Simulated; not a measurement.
Problem. Free-standing sheets of CuF2, flat square MX2-type layer and RuF3, BiI3-type layer are relaxed with DFT-r²SCAN+D4 with PAW potentials. Aligned at the vacuum level, what band offsets and what type of junction result?

Solution. CuF2: VBM -7.16, CBM -5.17 eV; RuF3: VBM -6.70, CBM -6.28 eV. Valence offset 0.45 eV (RuF3 higher), conduction offset 1.11 eV (RuF3 lower): type I (straddling).

Natural alignment of Kohn–Sham levels: no interface dipole, strain or quasiparticle shift.

Spin orders computed, not proven ground states: CuF2, flat square MX2-type layer antiferromagnetic; RuF3, BiI3-type layer ferromagnetic. All cells were relaxed under the symmetry of their starts (and spin orders); stability against distortions was not tested throughout. No Hubbard U is applied. Scalar-relativistic: spin–orbit coupling is off unless named, which matters more the heavier the elements. Constructed layers (a layer type filled with these elements): CuF2, flat square MX2-type layer; RuF3, BiI3-type layer.

Potentials: the later of the program's two PAW sets.

Edges and masses are those of Kohn–Sham bands, whose gap is no quasiparticle gap.
